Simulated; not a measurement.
hypothetical CoSi₂ (space group P6/mmm)

```xyz
3
Lattice="4.1639 0.0000 0.0000 -2.0819 3.6060 0.0000 0.0000 0.0000 2.4995" Properties=species:S:1:pos:R:3 pbc="T T T"
Co     0.0000     0.0000     0.0000
Si     0.0000     2.4040     1.2498
Si     2.0819     1.2020     1.2498
```

E(V) scan at fixed shape, V₀ the volume above. Symmetry pins the atoms to their sites.

The numbers are results of PBE (plane waves to 420 eV, PAW, scalar-relativistic), not measurements. k mesh 13×13×18 (Γ-centred), Fermi-Dirac smearing 0.05 eV. E stands for the smeared free energy. With the shape held, the modulus is that of even scaling; a crystal free to change shape is softer. CoSi2 is run without spin polarisation. CoSi2 was placed on the given prototype; in this space group it isn't among the measured cells at hand, so it is a hypothetical phase, unless it forms under other conditions; the measured ambient cells at hand have space group No. 225. CoSi2 was relaxed with its symmetry unable to fall. ΔE is measured from the relaxed starting cell. The last digit holds for this mesh only.

```csv
V (Å³/atom),ΔE (meV/atom)
11.259,70.8
11.468,47.5
11.676,29.4
11.884,16.0
12.093,6.9
12.301,1.7
12.510,0.0
12.719,1.6
12.927,6.1
13.135,13.2
13.344,22.8
13.552,34.6
13.761,48.4
```

**Question.** What is the fitted pressure derivative B₀′?

**Answer.** 4.7.

**Question.** What bulk modulus at fixed cell shape B₀ follows from a third-order Birch-Murnaghan fit?

**Answer.** 149 GPa.

(Under strain, the slope of the energy per volume gives the stress and its curvature an elastic modulus.)
